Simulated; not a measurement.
SiOs:
```cif
data_Os4Si4
_chemical_formula_sum 'Si4 Os4'
_space_group_name_H-M_alt 'P213'
_space_group_IT_number 198
_space_group_name_Hall 'P 2ac 2ab 3'
_cell_length_a 4.75781
_cell_length_b 4.75781
_cell_length_c 4.75781
_cell_angle_alpha 90.000
_cell_angle_beta 90.000
_cell_angle_gamma 90.000
loop_
_atom_site_label
_atom_site_type_symbol
_atom_site_symmetry_multiplicity
_atom_site_Wyckoff_symbol
_atom_site_fract_x
_atom_site_fract_y
_atom_site_fract_z
_atom_site_occupancy
Si1 Si 4 a 0.83554 0.83554 0.83554 1
Os1 Os 4 a 0.12359 0.12359 0.12359 1
```

Relaxed with r²SCAN.

Decompose the optical modes at the zone centre into irreducible representations, and say which are infrared and Raman allowed.

Point group 23: Γ_opt = 2A + 2E + 5T. Infrared: T. Raman: A, E, T.

Assign frequencies (DFPT, the unnamed program at the r²SCAN level (PAW); without the LO–TO term).

A 125, E 135, T 160, T 214, E 305, T 306, T 328, A 446, T 478 cm⁻¹.

Space group P2_13. The workflow started from a Materials Project entry (that database holds measured and hypothetical structures alike); the Crystallography Open Database files this formula in space group No. 198, but the cells were not matched. Whether it is the stable phase at ambient conditions was not checked. Symmetry was held in the r²SCAN relaxation; whether a distortion lowers the energy is not shown. The run is not spin-polarised. Spin–orbit coupling is left out wherever it is not named.

Potentials: the later of the program's two PAW sets.
